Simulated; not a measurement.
**Two inputs for Bi2S3**

Cell: a COD entry, ions relaxed with PBE at fixed cell.

Space group Pnma (No. 62); a = 11.3450, b = 3.9940, c = 11.1930 Å.

| site | Wyckoff | site symmetry | x | y | z |
| --- | --- | --- | --- | --- | --- |
| Bi1 | 4c | .m. | 0.4866 | 0.2500 | 0.3251 |
| Bi5 | 4c | .m. | 0.3388 | 0.7500 | 0.0320 |
| S9 | 4c | .m. | 0.2845 | 0.2500 | 0.1922 |
| S13 | 4c | .m. | 0.5498 | 0.7500 | 0.1292 |
| S17 | 4c | .m. | 0.3780 | 0.7500 | 0.4438 |

One atom of each set is listed.

Reference run. Method: Kohn–Sham DFT, PBE, plane waves and PAW, scalar-relativistic, 420 eV cutoff, Γ-centred 3×7×3 k-points, Fermi–Dirac smearing 0.02 eV.

Q: The input is changed as follows: `total_charge`: not typed → -1; `hamiltonian.dispersion`: not typed → d4; `scf.occupations.method`: fermi_dirac → cold; `scf.occupations.width`: 0.02 → 0.3. What happens to V_zz (10²¹ V/m²) and η?

A: 

```csv
site,V_zz reference,η reference,V_zz changed,η changed
Bi1,7.66,0.99,-13.24,0.89
Bi5,-19.52,0.08,-17.98,0.45
S9,-2.67,0.34,-2.66,0.18
S13,4.24,0.94,3.95,0.96
S17,-8.90,0.16,-8.83,0.19
```

The largest change of V_zz along a kept axis is on Bi5, from -19.52 to -17.98. In per cent, |V_zz| changes by -8 on Bi, -7 to -1 on S (all sites that start above 2, bar those whose gradient vanishes or changes sign or whose main axis turns by over 40°). Where |V_zz| stays above 0.1 and the axes keep their order, η moves most on S9, from 0.34 to 0.18. On Bi5 V_xx and V_yy change places (or their axes turn by over 50°), so the two values of η hide a larger change. On Bi1 the largest principal value lies along another axis in the second run, so the two V_zz can't be compared directly. The dispersion term itself leaves the density as it is. The changed cell holds a charge of -1 on a uniform background, so it isn't the neutral crystal. It has an odd number of electrons and no spin polarisation, so the extra carrier is shared by both spins and spread out, where a real one carries spin and can localise. The gap no longer holds the Fermi energy in the changed run, so its gradients also hang on the k-mesh and the smearing. In the changed run the smearing of 0.30 eV is wide against a gap of 0.0 eV, so its values aren't converged ones.

On the reference run: Spin–orbit coupling is left out, which by the program's warning shifts gradients at and beside heavy atoms such as Bi by some per cent, and by up to a factor of two.

Run times: of two timed runs behind this (inputs of 20 atoms), the shorter took 74 s of wall time and the longer 4.3 min, on 2 threads of Intel Xeon at 2.5 GHz (Skylake/Cascade Lake). Launch command: `dft run input.yaml --threads 2 --pin off --max-ram 5120MiB --backend cpu --events-out ev --progress --plain --runs-dir out`. The hosts were shared with other jobs. The program was a development build.
